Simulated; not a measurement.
TiAl:
```
CELL_PARAMETERS angstrom
      2.79454     0.00000     0.00000
      0.00000     2.79454     0.00000
      0.00000     0.00000     4.03889
ATOMIC_POSITIONS crystal
  Ti 0.50000 0.50000 0.50000
  Al 0.00000 0.00000 0.00000
```

Relaxed with PBEsol.

Task: List the phonon frequencies at the special points (DFPT on a 5×5×3 q-mesh, Fourier-interpolated; the unnamed program at the PBEsol level (PAW)).

Result: In cm⁻¹; no LO–TO term at Γ, as the run had none.

```tsv
q	frequencies
Γ	0 0 0 270 270 312
X	151 220 222 269 297 312
M	282 282 291 309 331 331
Z	174 183 183 217 217 294
R	162 163 209 223 331 336
A	159 276 276 308 308 313
```

Space group P4/mmm (L1₀ or tetragonal B2). The PBEsol relaxation kept the symmetry of its start. No spin polarisation was allowed. As this level gives no gap, phonon frequencies hold no LO–TO term and depend on the k-mesh and smearing (Fermi–Dirac, 0.1 eV here).

Potentials: the earlier of the program's two PAW sets. The files were generated under PBE; for other functionals the program regenerates the frozen cores, and for LDA and PBEsol the local potential too.
